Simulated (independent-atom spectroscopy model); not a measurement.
**Ion backscattering of Li₄Cu₃SbP₄O₁₆**

Material: Li₄Cu₃SbP₄O₁₆, density 3.846 g/cm³ (from a DFT-relaxed cell). Simulated ion backscattering from a thin film (Rutherford cross sections with L'Ecuyer screening, mean atomic weights, no energy loss or resonances); ideal resolution, and atoms about as light as the ion give no peak.

Input settings:

```yaml
task: "rbs"
elements: ["Li", "Cu", "Sb", "P", "O"]
counts: [4, 3, 1, 4, 16]
density: 3.846   # g/cm^3
ion: "He"
ion_energy: 1.0   # MeV
scattering_angle: 170   # deg
```

Conditions: 1 MeV ⁴He ions, scattering angle 170°.

| energy (keV) | assignment | relative intensity | kinematic factor | cross section (b/sr) |
| --- | --- | --- | --- | --- |
| 73 | Li | 0.64 | 0.0733 | 0.0213 |
| 362 | O | 35.3 | 0.3625 | 0.296 |
| 597 | P | 34.1 | 0.5970 | 1.14 |
| 779 | Cu | 97.4 | 0.7785 | 4.35 |
| 878 | Sb | 100.0 | 0.8776 | 13.4 |

Question: How do the shares of the listed intensity compare with the atomic fractions?

Answer: Sb: 37.4 % of the intensity, 3.6 % of the atoms; Cu: 36.4 % of the intensity, 10.7 % of the atoms; O: 13.2 % of the intensity, 57.1 % of the atoms; P: 12.7 % of the intensity, 14.3 % of the atoms; Li: 0.2 % of the intensity, 14.3 % of the atoms. The Rutherford cross section grows roughly as Z².
